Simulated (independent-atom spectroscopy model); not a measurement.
Calculated thin-foil intensities (RBEB ionisation, xraylib yields and rates) for an ideal detector. Only a fixed set of main lines is modelled (Kα, Kβ; from Sc Lℓ, Lη, Lα, Lβ1-4,6,15, Lγ1-3; from Gd Mα and Mβ, which are rough), and Siegbahn partners within 80 eV are merged at their weighted mean. Lines under 0.5 % are left out. Conditions: 80 keV beam, spectrum up to 10 keV.

Q: Which composition gives this spectrum?

| energy (keV) | relative intensity |
| --- | --- |
| 1.686 | 3.1 |
| 1.762 | 1.2 |
| 1.922 | 80.2 |
| 1.996 | 34.1 |
| 2.068 | 5.1 |
| 2.347 | 0.69 |
| 2.377 | 3.7 |
| 2.519 | 1.1 |
| 2.696 | 100.0 |
| 2.834 | 36.2 |
| 2.906 | 8.4 |
| 2.923 | 0.69 |
| 3.001 | 6.7 |
| 3.144 | 2.5 |
| 3.364 | 1.4 |
| 4.289 | 0.65 |
| 4.838 | 16.5 |
| 5.263 | 7.2 |
| 5.276 | 1.1 |
| 5.363 | 1.7 |
| 5.613 | 2.7 |
| 6.054 | 1.2 |
| 6.335 | 0.64 |

In this model the signal per atom, relative to the largest, is 1.00 for the peak at 1.922, 0.997 for the peak at 2.696, 0.825 for the peak at 4.838.

A. Ce₃YRh₄
B. CeYRh₄
C. Ce₂Y₄Rh₅
D. CeY₄Rh₅

A: D. Assignments: 1.686 Y Lℓ, 1.762 Y Lη, 1.922 Y Lα1,2, 1.996 Y Lβ1, 2.068 Y Lβ3,4, 2.347 Y Lγ2,3, 2.377 Rh Lℓ, 2.519 Rh Lη, 2.696 Rh Lα1,2, 2.834 Rh Lβ1, 2.906 Rh Lβ3,4, 2.923 Rh Lβ6, 3.001 Rh Lβ2,15, 3.144 Rh Lγ1, 3.364 Rh Lγ2,3, 4.289 Ce Lℓ, 4.838 Ce Lα1,2, 5.263 Ce Lβ1, 5.276 Ce Lβ4, 5.363 Ce Lβ3, 5.613 Ce Lβ2,15, 6.054 Ce Lγ1, 6.335 Ce Lγ2,3. Intensity over signal per atom gives Y 80.2/1.00 ≈ 80, Rh 100.0/0.997 ≈ 100, Ce 16.5/0.825 ≈ 20, in the ratio 4 : 5 : 1.
